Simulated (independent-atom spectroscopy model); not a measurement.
Calculated thin-foil intensities (RBEB ionisation, xraylib yields and rates) for an ideal detector. Only a fixed set of main lines is modelled (Kα, Kβ; from Sc Lℓ, Lη, Lα, Lβ1-4,6,15, Lγ1-3; from Gd Mα and Mβ, which are rough), and Siegbahn partners within 80 eV are merged at their weighted mean. Lines under 0.5 % are left out. Conditions: 80 keV beam, spectrum up to 40 keV.

Task: Which composition gives this spectrum?

| energy (keV) | relative intensity |
| --- | --- |
| 1.037 | 4.6 |
| 1.068 | 1.7 |
| 1.188 | 92.9 |
| 1.219 | 39.2 |
| 1.254 | 35.5 |
| 1.291 | 5.1 |
| 1.348 | 100.0 |
| 1.388 | 35.4 |
| 5.943 | 3.2 |
| 6.716 | 74.0 |
| 6.790 | 0.84 |
| 7.471 | 6.1 |
| 7.526 | 32.2 |
| 7.635 | 0.74 |
| 7.653 | 8.4 |
| 7.910 | 12.5 |
| 8.757 | 5.7 |
| 9.072 | 3.5 |
| 9.876 | 61.6 |
| 10.980 | 8.8 |

In this model the signal per atom, relative to the largest, is 0.929 for the peak at 1.188, 0.709 for the peak at 1.254, 1.00 for the peak at 1.348.

A. Ho₂Mg₂Ge
B. Ho₂Mg₃Ge₄
C. Ho₂MgGe
D. Ho₂MgGe₂

Result: D. Assignments: 1.037 Ge Lℓ, 1.068 Ge Lη, 1.188 Ge Lα1,2, 1.219 Ge Lβ1, 1.254 Mg Kα1,2, 1.291 Ge Lβ3,4, 1.348 Ho Mα1,2, 1.388 Ho Mβ, 5.943 Ho Lℓ, 6.716 Ho Lα1,2, 6.790 Ho Lη, 7.471 Ho Lβ4, 7.526 Ho Lβ1, 7.635 Ho Lβ6, 7.653 Ho Lβ3, 7.910 Ho Lβ2,15, 8.757 Ho Lγ1, 9.072 Ho Lγ2,3, 9.876 Ge Kα1,2, 10.980 Ge Kβ1,3. Intensity over signal per atom gives Ge 92.9/0.929 ≈ 100, Mg 35.5/0.709 ≈ 50, Ho 100.0/1.00 ≈ 100, in the ratio 2 : 1 : 2.
